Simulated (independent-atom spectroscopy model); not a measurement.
## X-ray reflectivity of PbS / In₂O₃ / Cr / Si

Simulated: specular X-ray reflectivity by Parratt recursion with Névot-Croce roughness and Henke factors; no beam divergence or background; θ is the grazing angle of incidence, not 2θ. Photon energy 8047.8 eV; layers from the top.

```
layer  density (g/cm³)  thickness (nm)  roughness of its top (nm)
  PbS             7.38            16.8                       0.73
In₂O₃             7.13            2.84                       0.31
   Cr             6.98            9.52                       0.65
   Si             2.33       substrate                       0.64
```

(θ (°), log₁₀ R): (0.080, -0.02), (0.110, -0.03), (0.140, -0.04), (0.170, -0.05), (0.200, -0.06), (0.230, -0.08), (0.260, -0.10), (0.290, -0.13), (0.320, -0.19), (0.350, -0.35), (0.380, -0.98), (0.410, -0.87), (0.440, -1.07), (0.470, -1.83), (0.500, -1.56), (0.530, -1.57), (0.560, -2.13), (0.590, -2.28), (0.620, -1.88), (0.650, -1.94), (0.680, -2.45), (0.710, -3.25), (0.740, -2.50), (0.770, -2.36), (0.800, -2.63), (0.830, -3.37), (0.860, -3.10), (0.890, -2.75), (0.920, -2.82), (0.950, -3.33), (0.980, -4.30), (1.010, -3.33), (1.040, -3.09), (1.070, -3.24), (1.100, -3.85), (1.130, -4.30), (1.160, -3.63), (1.190, -3.50), (1.220, -3.77), (1.250, -4.75)

The reflectivity stays below one half from 0.35° on. Away from its ends the grid shows 7 minima deeper than 0.02 in log₁₀ R, and log₁₀ R is -4.7 at 1.25°.
